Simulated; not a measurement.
Relaxed polymorphs of BN. Method: PBEsol (plane waves to 420 eV, PAW, scalar-relativistic). One row is withheld; estimate it from its structure type, its coordination and the trend of the others.

```json
[
 {"structure": "F-43m, cF8, zinc blende type", "coordination": "N 4 (tetrahedral), B 4 (tetrahedral)", "E − E(first row) (eV/atom)": "0.000", "V (Å³/atom)": "5.86", "gap (eV, no SOC)": "4.30"},
 {"structure": "P6₃mc, hP8, AFLOW prototype AB_hP8_186_ab_ab (B5, as in SiC)", "coordination": "–", "E − E(first row) (eV/atom)": "[?]", "V (Å³/atom)": "[?]", "gap (eV, no SOC)": "[?]"},
 {"structure": "R3m, hR6", "coordination": "–", "E − E(first row) (eV/atom)": "0.291", "V (Å³/atom)": "7.53", "gap (eV, no SOC)": "2.83"},
 {"structure": "P6₃mc, hP4, wurtzite type", "coordination": "B 4 (tetrahedral), N 4 (tetrahedral)", "E − E(first row) (eV/atom)": "0.017", "V (Å³/atom)": "5.88", "gap (eV, no SOC)": "4.96"},
 {"structure": "P6₃mc, hP12, AFLOW prototype AB_hP12_186_a2b_a2b (B6, as in SiC)", "coordination": "–", "E − E(first row) (eV/atom)": "0.004", "V (Å³/atom)": "5.86", "gap (eV, no SOC)": "5.04"},
 {"structure": "P6₃/mmc, hP4, AFLOW prototype AB_hP4_194_c_d (B_k, as in BN)", "coordination": "–", "E − E(first row) (eV/atom)": "0.029", "V (Å³/atom)": "9.58", "gap (eV, no SOC)": "4.26"},
 {"structure": "P6₃/mmc, hP4", "coordination": "–", "E − E(first row) (eV/atom)": "0.029", "V (Å³/atom)": "9.67", "gap (eV, no SOC)": "3.86"},
 {"structure": "P4₂/mnm, tP8", "coordination": "–", "E − E(first row) (eV/atom)": "0.113", "V (Å³/atom)": "6.14", "gap (eV, no SOC)": "4.58"}
]
```

Problem. Fill in the missing entries.

Solution. 
- P6₃mc, hP8, AFLOW prototype AB_hP8_186_ab_ab (B5, as in SiC), E − E(first row) (eV/atom): 0.007
- P6₃mc, hP8, AFLOW prototype AB_hP8_186_ab_ab (B5, as in SiC), V (Å³/atom): 5.87
- P6₃mc, hP8, AFLOW prototype AB_hP8_186_ab_ab (B5, as in SiC), gap (eV, no SOC): 5.37

The withheld cell: P6₃mc (No. 186), hP8, AFLOW prototype AB_hP8_186_ab_ab (B5, as in SiC); a = 2.545 Å, b = 2.545 Å, c = 8.366 Å, α = 90.00°, β = 90.00°, γ = 120.00°; B 2a (0.000, 0.000, 0.500); B 2b (0.333, 0.667, 0.250); N 2a (0.000, 0.000, 0.313); N 2b (0.333, 0.667, 0.062). Coordination numbers (neighbours up to the widest gap in distance over summed covalent radii, below 1.35; n+m marks a second, longer set).

1 run with a doubtful electronic state, a coarser numerical grid, an end not at rest or a source that can't be used is left out. 5 generated cells of layers, chains or molecules, poorly bound without dispersion, are left out. Each run could gain symmetry but not lose that of its start, so entries can be saddle points. From databases, or of a type measured for this composition: F-43m, cF8, zinc blende type; P6₃mc, hP4, wurtzite type; P6₃/mmc, hP4, AFLOW prototype AB_hP4_194_c_d (B_k, as in BN); P6₃/mmc, hP4; the others are generated cells (placed on structure types, drawn at random, substituted or restacked) that were not matched to a known phase here. Energies are at zero temperature and pressure, without zero-point motion. The runs use different k-meshes, so differences are rounded accordingly. No spin polarisation in the result. Without a van der Waals term the distances between weakly bound units are poorly fixed. Gaps of cells over 8 atoms come from the SCF mesh and high-symmetry points alone.
